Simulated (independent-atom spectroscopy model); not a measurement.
Calculated thin-foil intensities (RBEB ionisation, xraylib yields and rates) for an ideal detector. Only a fixed set of main lines is modelled (Kα, Kβ; from Sc Lℓ, Lη, Lα, Lβ1-4,6,15, Lγ1-3; from Gd Mα and Mβ, which are rough), and Siegbahn partners within 80 eV are merged at their weighted mean. Lines under 0.5 % are left out. Conditions: 80 keV beam, spectrum up to 20 keV.

**Question.** Every element of the compound shows at least one peak. Which elements are present, and in what ratio?

| energy (keV) | relative intensity |
| --- | --- |
| 0.348 | 9.6 |
| 0.353 | 4.7 |
| 0.396 | 10.5 |
| 0.400 | 5.3 |
| 0.468 | 2.9 |
| 0.525 | 100.0 |
| 1.686 | 3.7 |
| 1.762 | 1.4 |
| 1.922 | 94.8 |
| 1.996 | 40.4 |
| 2.035 | 0.58 |
| 2.068 | 6.0 |
| 2.347 | 0.82 |
| 4.089 | 88.1 |
| 4.460 | 11.3 |
| 14.933 | 38.1 |
| 16.734 | 6.1 |
| 17.013 | 0.84 |

In this model the signal per atom, relative to the largest, is 0.929 for the peak at 4.089, 0.527 for the peak at 0.525, 1.00 for the peak at 1.922.

**Answer.** YScO₂. Assignments: 0.348 Sc Lℓ, 0.353 Sc Lη, 0.396 Sc Lα1,2, 0.400 Sc Lβ1, 0.468 Sc Lβ3,4, 0.525 O Kα1,2, 1.686 Y Lℓ, 1.762 Y Lη, 1.922 Y Lα1,2, 1.996 Y Lβ1, 2.035 Y Lβ6, 2.068 Y Lβ3,4, 2.347 Y Lγ2,3, 4.089 Sc Kα1,2, 4.460 Sc Kβ1,3, 14.933 Y Kα1,2, 16.734 Y Kβ1,3, 17.013 Y Kβ2. Intensity over signal per atom gives Sc 88.1/0.929 ≈ 95, O 100.0/0.527 ≈ 190, Y 94.8/1.00 ≈ 95, in the ratio 1 : 2 : 1.
